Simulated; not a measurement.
Formation energies at 0 K from the unnamed program at the PBEsol level (PAW), against the elements in the same set-up, with no fitted corrections:

```
phase                              ΔH_f (eV/atom)
---------------------------------  --------------
Al2Ru, Fddd (Al on 16f, Ru on 8b)          -0.686
AlRu, CsCl type                            -0.625
```

Task: Is Al3Ru2, I4/mmm (Al on 2a, Al on 4e, Ru on 4e) stable against these phases and the elements? Estimate its formation energy too.

Result: Its ΔH_f is -0.673 eV/atom. The lowest competing mixture is 0.60 Al2Ru + 0.40 AlRu (fractions of atoms) at -0.662 eV/atom, so it lies 11 meV/atom below it and is stable within this set. The full set behind this holds at least three quarters of the ordered compounds of these elements in the selection from the Crystallography Open Database that was checked; others could change the result.

Standing as an ambient phase not checked: Al3Ru2, I4/mmm (Al on 2a, Al on 4e, Ru on 4e); Al2Ru, Fddd (Al on 16f, Ru on 8b). All cells were relaxed under the symmetry of their starts (and spin orders); stability against distortions was not tested throughout. Rows with no word on spin ran without spin polarisation. Spin–orbit coupling is left out wherever it is not named.

Potentials: the later of the program's two PAW sets.

Formation energies count from the lowest solids of the elements computed at the same level, not from gases.
